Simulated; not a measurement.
A starting guess for C:

```yaml
crystal:
  lattice:
    - [8.97900, 0.00000, 0.00000]
    - [0.00000, 2.49600, 0.00000]
    - [0.00000, 0.00000, 4.11300]
  atoms:
    - { symbol: C, position: [0.81033, 0.25000, 0.70152] }
    - { symbol: C, position: [0.47469, 0.25000, 0.91001] }
    - { symbol: C, position: [0.69621, 0.25000, 0.42181] }
    - { symbol: C, position: [0.03842, 0.25000, 0.93226] }
    - { symbol: C, position: [0.68967, 0.75000, 0.20152] }
    - { symbol: C, position: [0.02531, 0.75000, 0.41001] }
    - { symbol: C, position: [0.80379, 0.75000, 0.92181] }
    - { symbol: C, position: [0.46158, 0.75000, 0.43226] }
    - { symbol: C, position: [0.18967, 0.75000, 0.29848] }
    - { symbol: C, position: [0.52531, 0.75000, 0.08999] }
    - { symbol: C, position: [0.30379, 0.75000, 0.57819] }
    - { symbol: C, position: [0.96158, 0.75000, 0.06774] }
    - { symbol: C, position: [0.31033, 0.25000, 0.79848] }
    - { symbol: C, position: [0.97469, 0.25000, 0.58999] }
    - { symbol: C, position: [0.19621, 0.25000, 0.07819] }
    - { symbol: C, position: [0.53842, 0.25000, 0.56774] }
```

### Question
What pressure and largest force component does r²SCAN (plane waves, PAW) find here?

### Answer
9.4 GPa and 2.62 eV/Å.

### Question
Cell and atoms are relaxed under the start's symmetry. What changes?

### Answer
The volume grows by 2.3 % and the energy changes by -23 meV/atom; space group Pnma. Structure at the end of this first relaxation, on a coarse k-mesh:
```yaml
crystal:
  lattice:
    - [9.05310, 0.00000, 0.00000]
    - [0.00000, 2.51596, 0.00000]
    - [0.00000, 0.00000, 4.14079]
  atoms:
    - { symbol: C, position: [0.81048, 0.25000, 0.69986] }
    - { symbol: C, position: [0.47939, 0.25000, 0.90840] }
    - { symbol: C, position: [0.69498, 0.25000, 0.42540] }
    - { symbol: C, position: [0.03657, 0.25000, 0.93137] }
    - { symbol: C, position: [0.68952, 0.75000, 0.19986] }
    - { symbol: C, position: [0.02061, 0.75000, 0.40840] }
    - { symbol: C, position: [0.80502, 0.75000, 0.92540] }
    - { symbol: C, position: [0.46343, 0.75000, 0.43137] }
    - { symbol: C, position: [0.18952, 0.75000, 0.30014] }
    - { symbol: C, position: [0.52061, 0.75000, 0.09160] }
    - { symbol: C, position: [0.30502, 0.75000, 0.57460] }
    - { symbol: C, position: [0.96343, 0.75000, 0.06863] }
    - { symbol: C, position: [0.31048, 0.25000, 0.80014] }
    - { symbol: C, position: [0.97939, 0.25000, 0.59160] }
    - { symbol: C, position: [0.19498, 0.25000, 0.07460] }
    - { symbol: C, position: [0.53657, 0.25000, 0.56863] }
```

The start of the workflow was typed in or built on a structure type; neither database checked (COD, Materials Project) lists it. It is not the phase usual at ambient conditions (space group No. 194, 227). The r²SCAN relaxation kept the symmetry of its start; its stability against distortions is not shown here.

Potentials: the earlier of the program's two PAW sets. The files were generated under PBE; for other functionals the program regenerates the frozen cores, and for LDA and PBEsol the local potential too.
